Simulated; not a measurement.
SnSe, first-principles data

SnSe:
```xyz
4
Lattice="1.9372 -5.7910 0.0000 1.9372 5.7910 0.0000 0.0000 0.0000 6.0493" Properties=species:S:1:pos:R:3 pbc="T T T"
Sn     1.9372     3.9873     1.5123
Sn     1.9372    -3.9873     4.5370
Se     1.9372    -3.6928     1.5123
Se     1.9372     3.6928     4.5370
```

Space group Cmcm (No. 63); conventional cell a = 3.8744 Å, b = 11.5820 Å, c = 6.0493 Å, α = 90.00°, β = 90.00°, γ = 90.00°.

Method: the unnamed program at the r²SCAN+D4 level (PAW). Geometry: relaxed at this level of theory. Other levels are named where they apply.

### Cell and energy

| Property | Value |
|---|---|
| Volume per atom | 33.93 Å³ |
| Density | 4.84 g/cm³ |
| Formation energy from the elements (no fitted shifts) | -0.36 eV/atom |

### Electronic structure

| Property | Result |
|---|---|
| Band gap | 0.55 eV (indirect) |
| Valence-band maximum | on the Y–C0 line, 25 % of the way from Y (k = 0.443, 0.448, 0.000 in fractions of the reciprocal vectors) |
| Conduction-band minimum | on the Σ0–Γ line, 33 % of the way from Σ0 (k = 0.185, 0.185, 0.000 in fractions of the reciprocal vectors) (2 equivalent valleys) |
| Smallest direct gap on the standard path | 1.05 eV |
| Electron effective mass | 0.32, 0.32, 0.98 mₑ (principal values) |
| Electron effective mass with spin–orbit coupling | 0.32, 0.32, 0.99 mₑ (principal values) |
| Hole effective mass | 0.32, 0.98, 1.1 mₑ (principal values) |
| Hole effective mass with spin–orbit coupling | 0.32, 1.00, 1.2 mₑ (principal values) |
| HSE06 gap on the r²SCAN+D4 cell | 0.88 eV |
| Gap with spin–orbit coupling | 0.54 eV |

### Mechanics

| Property | Result |
|---|---|
| Bulk modulus (Birch–Murnaghan fit) | 16.1 GPa |
| Pressure derivative B′ | 12.9 |
| Elastic constants (relaxed ions, GPa) | C11 = 49.3, C22 = 18.6, C33 = 69.6, C12 = 6.9, C13 = 7.3, C23 = 4.3, C44 = -4.0, C55 = 11.9, C66 = -3.5 |
| Mechanical stability | unstable (C has a negative eigenvalue) |

### Phonons

| Property | Value |
|---|---|
| Highest zone-centre frequency (without LO–TO term) | 203 cm⁻¹ |
| Zone-centre stability | unstable, softest mode 55i cm⁻¹ |

### Charges

| Property | Value |
|---|---|
| Bader charges | Sn +0.88, Se -0.88 e |

This is a known high-temperature phase of the composition, computed here at zero pressure and temperature. The cell was relaxed with r²SCAN+D4 under the symmetry of its start. The references are the lowest solids computed at this level, not always the standard phases. Spin–orbit coupling is left out wherever it is not named.

Potentials: the later of the program's two PAW sets.
